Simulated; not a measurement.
The relaxed structure here is a generated cell of La2O3: the first start was made by a random draw of sites in a space group, and the end was not matched to a known phase here, so it may be hypothetical. Known forms of La2O3 include space group No. 164.

The end point of a relaxation of La2O3. The numbers are results of PBEsol (plane waves to 420 eV, PAW, scalar-relativistic), not measurements.

```xyz
5
Lattice="3.3369 0.0000 0.0000 0.0000 3.7141 0.0000 0.0000 0.0000 6.7965" Properties=species:S:1:pos:R:3 pbc="T T T"
La     1.6685     1.8571     3.3983
La     0.0000     0.0000     0.0000
O      0.0000     1.8571     5.4330
O      0.0000     1.8571     1.3635
O      0.0000     0.0000     3.3983
```

Q: Determine the symmetry and give the standard cell with its independent sites.

A: Space group Pmmm (No. 47); a = 3.3369 Å, b = 3.7141 Å, c = 6.7965 Å, α = 90.00°, β = 90.00°, γ = 90.00°

| atom | site | symmetry | x | y | z |
|---|---|---|---|---|---|
| La | 1h | mmm | 0.5000 | 0.5000 | 0.5000 |
| La | 1a | mmm | 0.0000 | 0.0000 | 0.0000 |
| O | 2r | mm2 | 0.0000 | 0.5000 | 0.2006 |
| O | 1c | mmm | 0.0000 | 0.0000 | 0.5000 |

Q: Give the shortest distances between elements (the closest pairs, up to four, under 3.6 Å).

A: La–O 2.30 Å; O–O 2.73 Å; La–La 3.34 Å.

| Property | Result |
|---|---|
| Volume per atom | 16.85 Å³ |
| Band gap | no gap (metallic) |
| Density of states at the Fermi level | about 0.31 states/eV/atom (0.05 eV Fermi–Dirac broadening, 14×13×7 k-mesh) |

No spin polarisation in the result. No Hubbard U is applied.

The run could not lose the symmetry of its start, so the end can be a saddle point.
